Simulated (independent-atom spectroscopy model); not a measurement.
# Be₁₂V: microprobe k-ratios

Material: Be₁₂V, density 2.444 g/cm³ (from a DFT-relaxed cell). k-ratios are calculated against notional pure-element standards by Monte Carlo with 8000 tracks; absorption is included, secondary fluorescence is not, and H to Be give no line.

Input settings:

```yaml
task: "epma"
elements: ["Be", "V"]
counts: [12, 1]
density: 2.444   # g/cm^3
beam_energy: 10.0   # keV
take_off_angle: 40   # deg
```

Beam 10 keV at normal incidence, take-off angle 40°.

```
line  mass share (%)  k-ratio  k / mass fraction  escaping fraction  mean depth (nm)
V Kα            32.0    0.260               0.81               1.00              250
```

Run: 0.19 s of CPU time on 1 thread of Intel(R) Xeon(R) Processor @ 2.60GHz (shared host), peak memory 0.87 GiB. The time includes the standards where they had not yet been cached.
